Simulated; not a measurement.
CrS3Si:
```yaml
crystal:
  lattice:
    - [5.89454, 0.00000, 0.00000]
    - [-2.94727, 5.10482, 0.00000]
    - [0.00000, 0.00000, 33.00000]
  atoms:
    - { symbol: Si, position: [0.00000, 0.00000, 0.53355] }
    - { symbol: Si, position: [0.00000, 0.00000, 0.46645] }
    - { symbol: Cr, position: [0.33333, 0.66667, 0.50000] }
    - { symbol: S, position: [0.35749, 0.35749, 0.45274] }
    - { symbol: S, position: [0.00000, 0.64251, 0.45274] }
    - { symbol: S, position: [0.64251, 0.00000, 0.45274] }
    - { symbol: Cr, position: [0.66667, 0.33333, 0.50000] }
    - { symbol: S, position: [0.64251, 0.64251, 0.54726] }
    - { symbol: S, position: [0.00000, 0.35749, 0.54726] }
    - { symbol: S, position: [0.35749, 0.00000, 0.54726] }
```
The run is spin-polarised.
Free-standing layer in the xy plane with vacuum along z and no interaction between images.

Relaxed with PBE.

Problem. All from PBE (plane waves, PAW), unless another level is named. Give the magnetic order.

Solution. antiferromagnetic.

Space group P-31m (CrSiTe3-type). The layer was typed in or built on a layer type; whether it exists free-standing was not checked. Symmetry was held in the PBE relaxation, as lowered by the spin order; whether a distortion lowers the energy is not shown. Magnetic state: antiferromagnetic, chosen from 4 collinear starts compared on coarse meshes (ties went to the first, and starts can fall back to one state), not a proven ground state. No Hubbard U is applied.

Potentials: the later of the program's two PAW sets.
